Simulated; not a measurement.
# RaAg (CsCl-type structure)

Level of theory: DFT, PBEsol, scalar-relativistic, no spin polarisation; plane waves to 600 eV with PAW datasets, 8×8×8 k-mesh, Gaussian smearing of 0.05 eV; PAW files: the program's generated set soft_2.

```
Ra Ag
1.0
     4.12252    0.00000    0.00000
     0.00000    4.12252    0.00000
     0.00000    0.00000    4.12252
Ra Ag
1 1
Direct
  0.00000 0.00000 0.00000
  0.50000 0.50000 0.50000
```

The start was a prototype's sites filled with these elements, not a measured cell.

The cell has space group Pm-3m (read at 0.01 Å). In it the stress is 0.00, 0.00, 0.00, 0.00, 0.00, 0.00 GPa and the largest force component 0.000 eV/Å. Each change below starts from this cell, without further relaxation. Stress is in GPa, positive in compression, in the order xx, yy, zz, yz, xz, xy; energies are counted from the cell above and are free energies with the smearing's entropy, which match forces and stress in a metal.

Task: What happens when atom 1 (Ra) is moved by 0.12 Å along x?

Result: The energy changes by 10.9 meV per cell, and the force on it along the shift is -0.182 eV/Å (−F/u = 1.52 eV/Å²). Stress: 0.04, 0.10, 0.10, 0.00, 0.00, 0.00.
| atom | Fx (eV/Å) | Fy | Fz |
| --- | --- | --- | --- |
| Ra1 | -0.182 | 0.000 | 0.000 |
| Ag2 | 0.182 | 0.000 | 0.000 |
In a harmonic crystal the energy would rise by −½F·u = ½ × 1.52 × 0.12² eV = 10.9 meV, which matches.

Task: What stress follows from an engineering strain of 3 % in yy, atoms carried along?

Result: -0.39, -1.43, -0.39, 0.00, 0.00, 0.00 GPa; the energy changes by 9.5 meV per cell.
The change of the stress over the strain gives a clamped-atom stiffness of about 48 GPa for this component, a secant value that lies under the elastic constant in tension and over it in compression, by several per cent for each per cent of strain.
In a harmonic crystal the energy would rise by V(½Cε² − σ₀ε), with σ₀ the stress of the unstrained cell, = 9.4 meV, which matches.

Spin–orbit coupling, which matters for such heavy elements, is left out.

Cost: 3 timed runs behind this (PBEsol single point; inputs of 2 atoms) took 2.5 to 4 s of wall time each, on 4 threads (processor not recorded). The program was a development build.
